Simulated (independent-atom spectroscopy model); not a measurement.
## K₂CdSe₂O₆: ion backscattering

Material: K₂CdSe₂O₆, density 4.157 g/cm³ (from a cell in the Crystallography Open Database). Calculated for a thin film: kinematic factor at the mean atomic weight, Rutherford cross section in the laboratory frame with L'Ecuyer screening, area = atoms × cross section. Energy loss, isotope splitting and nuclear resonances are left out, resolution is ideal, and atoms about as light as the ion give no peak.

Conditions: 2 MeV ⁷Li ions, scattering angle 150°.

```csv
energy (keV),assignment,relative intensity,kinematic factor,cross section (b/sr)
343,O,11.6,0.1716,0.147
1016,K,30.0,0.5079,1.14
1434,Se,100.0,0.7171,3.79
1584,Cd,99.9,0.7920,7.56
```

Task: How do the shares of the listed intensity compare with the atomic fractions?

Result: Se: 41.4 % of the intensity, 18.2 % of the atoms; Cd: 41.3 % of the intensity, 9.1 % of the atoms; K: 12.4 % of the intensity, 18.2 % of the atoms; O: 4.8 % of the intensity, 54.5 % of the atoms. The Rutherford cross section grows roughly as Z².
